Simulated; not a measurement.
A starting guess for NbSi:

```
CELL_PARAMETERS angstrom
      5.69962     0.00000     0.00000
     -2.84981     4.93602     0.00000
      0.00000     0.00000     4.59910
ATOMIC_POSITIONS crystal
  Nb 0.50000 0.00000 0.00000
  Nb 0.50000 0.50000 0.00000
  Nb 0.00000 0.50000 0.00000
  Si 0.00000 0.00000 0.00000
  Si 0.33333 0.66667 0.50000
  Si 0.66667 0.33333 0.50000
```

Task: What pressure does PBE in a plane-wave PAW code find here?

Result: -11.8 GPa.

Task: Cell and atoms are relaxed under the start's symmetry. What changes?

Result: The volume shrinks by 10.4 % and the energy changes by -100 meV/atom; space group P6/mmm. Structure at the end of this first relaxation, on a coarse k-mesh:
```
CELL_PARAMETERS angstrom
      5.57557     0.00000     0.00000
     -2.78779     4.82859     0.00000
      0.00000     0.00000     4.30699
ATOMIC_POSITIONS crystal
  Nb 0.50000 0.00000 0.00000
  Nb 0.50000 0.50000 0.00000
  Nb 0.00000 0.50000 0.00000
  Si 0.00000 0.00000 0.00000
  Si 0.33333 0.66667 0.50000
  Si 0.66667 0.33333 0.50000
```

The cell is a constructed one: a structure type filled with these elements; neither database checked (COD, Materials Project) lists it. Whether it is the stable phase at ambient conditions was not checked. Symmetry was held in the PBE relaxation; its stability against distortions is not shown here. The run is not spin-polarised.

Potentials: the later of the program's two PAW sets.
